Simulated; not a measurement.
Here is the system:

YN (rock salt), conventional cell a = 4.9058 Å, b = 4.9058 Å, c = 4.9058 Å, α = 90.00°, β = 90.00°, γ = 90.00°. The calculation uses the primitive cell of 2 atoms, to which meshes and values per cell refer.

The volume is varied about the relaxed value V₀ at fixed cell shape. Symmetry pins the atoms to their sites.

Method: PBE (plane waves to 420 eV, PAW, scalar-relativistic). k mesh 12×12×12 (Γ-centred), Fermi-Dirac smearing 0.05 eV. Energies are smeared free energies. Stress and pressure are positive under compression. The relaxation of YN began in Pnma and ended in this group. YN is run without spin polarisation. YN was relaxed with its symmetry unable to fall. ΔE is measured from the relaxed starting cell.

The scan covers V/V₀ from 0.840 to 1.160 in 9 points.

Q: What is ΔE at V/V₀ = 1.160?

A: 144.8 meV/atom.

Q: What is ΔE at V/V₀ = 0.840?

A: 253.5 meV/atom.

Q: What pressure does the cell carry at V/V₀ = 0.840?

A: 39.9 GPa.

(A scan under strain: stresses follow from slopes of the energy per volume, elastic moduli from its curvatures.)
